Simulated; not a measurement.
K$_{2}$Sn$_{2}$O$_{3}$ in space group R-3m (No. 166; K on 3b, K on 3a, Sn on 6c, O on 9d) under volume change, r²SCAN (plane waves, PAW), shape and atoms relaxed at each volume.

```tsv
V (Å³/atom)	E − E(relaxed) (meV/atom)	P (GPa)	gap on the k-mesh (eV)
19.342	20.6	3.82	1.02
19.980	8.5	2.30	1.14
20.618	2.0	1.03	1.25
21.255	0.0	0.00	1.35
21.893	1.7	-0.85	1.44
22.531	6.5	-1.52	1.52
23.168	13.6	-2.07	1.59
```

Question: What does a third-order Birch–Murnaghan fit give for V₀, B₀ and B′?

Answer: V₀ = 21.26 Å³/atom, B₀ = 30.9 GPa, B′ = 5.8.

Question: How does the gap respond to pressure near equilibrium?

Answer: dE_g/d ln V ≈ 3.1 eV, so dE_g/dP = −(dE_g/d ln V)/B₀ ≈ -100 meV/GPa (for the gap sampled on this mesh).

The first step of the workflow began from a Materials Project structure, measured or hypothetical; the Crystallography Open Database files this formula in space group No. 166, but the cells were not matched. Whether it is the stable phase at ambient conditions was not checked. The r²SCAN relaxation kept the symmetry of its start; its stability against distortions is not shown here. Spin–orbit coupling is left out wherever it is not named.

Potentials: the earlier of the program's two PAW sets. The files were generated under PBE; for other functionals the program regenerates the frozen cores, and for LDA and PBEsol the local potential too.
